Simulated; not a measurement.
Data:

Cd2TeS:
```cif
data_Cd2STe
_chemical_formula_sum 'Cd2 Te1 S1'
_space_group_name_H-M_alt 'P 1'
_space_group_IT_number 1
_cell_length_a 4.39306
_cell_length_b 4.39306
_cell_length_c 7.20292
_cell_angle_alpha 90.000
_cell_angle_beta 90.000
_cell_angle_gamma 120.000
loop_
_space_group_symop_operation_xyz
  'x, y, z'
loop_
_atom_site_label
_atom_site_type_symbol
_atom_site_fract_x
_atom_site_fract_y
_atom_site_fract_z
_atom_site_occupancy
Cd1 Cd 0.66667 0.33333 0.47280 1
Cd2 Cd 0.00000 0.00000 0.02474 1
Te1 Te 0.00000 0.00000 0.63042 1
S1 S 0.66667 0.33333 0.12004 1
```

This is the r²SCAN-relaxed structure.

Problem. All from plane-wave PAW r²SCAN, unless another level is named. Predict the Bader charges.

Solution. Cd +0.67 to +0.89, Te -0.63, S -0.94 e.

Space group P3m1. The first step of the workflow began from a Materials Project structure, measured or hypothetical; the Crystallography Open Database copy checked does not list it. Its standing as an ambient phase is unchecked. The cell was relaxed with r²SCAN under the symmetry of its start; of distortions, only those at the zone centre were tested. Spin–orbit coupling is left out wherever it is not named.

Potentials: the later of the program's two PAW sets.
